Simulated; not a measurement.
NbN:
```xyz
4
Lattice="2.9835 0.0000 0.0000 -1.4917 2.5838 0.0000 0.0000 0.0000 5.5682" Properties=species:S:1:pos:R:3 pbc="T T T"
Nb     1.4917     0.8613     4.1762
Nb     0.0000     1.7225     1.3921
N      0.0000     0.0000     2.7841
N      0.0000     0.0000     0.0000
```

Relaxed with PBE. Special points in fractions of this cell's reciprocal vectors: Γ (0.000, 0.000, 0.000); M (0.500, 0.000, 0.000); K (0.333, 0.333, 0.000); A (0.000, 0.000, 0.500); L (0.500, 0.000, 0.500); H (0.333, 0.333, 0.500).

List the band energies nearest the Fermi level at these points for the unnamed program at the PBE level (PAW).

In eV from the Fermi level; about four levels below and three above (degenerate sets whole), none deeper than 8.9 eV; points with the same levels are listed once.

| k | below | above |
|---|---|---|
| Γ | -2.84 -2.73 -1.04 -1.04 | 0.33 0.33 0.62 |
| M | -6.10 -3.90 -3.59 -3.50 | 0.56 1.34 1.78 |
| K | -6.34 -6.34 -4.95 -0.80 -0.80 | 1.88 2.07 2.07 |
| A | -4.81 -4.81 -4.81 -4.81 -0.05 -0.05 | 0.64 0.64 0.64 0.64 |
| L | -5.03 -5.03 -1.31 -1.31 | 2.81 2.81 3.29 3.29 |
| H | -4.92 -4.92 -0.64 -0.64 | 1.67 1.67 3.37 3.37 |

Space group P6_3/mmc (NiAs type). The first step of the workflow began from a Materials Project structure, measured or hypothetical; the Crystallography Open Database files this formula in space group No. 194, but the cells were not matched. It is not the phase usual at ambient conditions (space group No. 225). Symmetry was held in the PBE relaxation; of distortions, only those at the zone centre were tested. No spin polarisation was allowed. Scalar-relativistic: spin–orbit coupling is off unless named, which matters more the heavier the elements.

Potentials: the later of the program's two PAW sets.
